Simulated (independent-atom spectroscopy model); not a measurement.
Calculated thin-foil intensities (RBEB ionisation, xraylib yields and rates) for an ideal detector. Only a fixed set of main lines is modelled (Kα, Kβ; from Sc Lℓ, Lη, Lα, Lβ1-4,6,15, Lγ1-3; from Gd Mα and Mβ, which are rough), and Siegbahn partners within 80 eV are merged at their weighted mean. Lines under 0.5 % are left out. Conditions: 120 keV beam, spectrum up to 20 keV.

Q: Every element of the compound shows at least one peak. Which elements are present, and in what ratio?

```
energy (keV)  relative intensity
       0.183                14.8
       0.525               100.0
       0.615                 7.7
       0.628                 2.1
       0.705                72.3
       0.718                20.6
       0.792                 4.1
       6.400                90.6
       7.058                12.2
```

In this model the signal per atom, relative to the largest, is 0.326 for the peak at 0.183, 0.552 for the peak at 0.525, 1.00 for the peak at 6.400.

A: Fe₂BO₄. Assignments: 0.183 B Kα1,2, 0.525 O Kα1,2, 0.615 Fe Lℓ, 0.628 Fe Lη, 0.705 Fe Lα1,2, 0.718 Fe Lβ1, 0.792 Fe Lβ3,4, 6.400 Fe Kα1,2, 7.058 Fe Kβ1,3. Intensity over signal per atom gives B 14.8/0.326 ≈ 45, O 100.0/0.552 ≈ 180, Fe 90.6/1.00 ≈ 91, in the ratio 1 : 4 : 2.
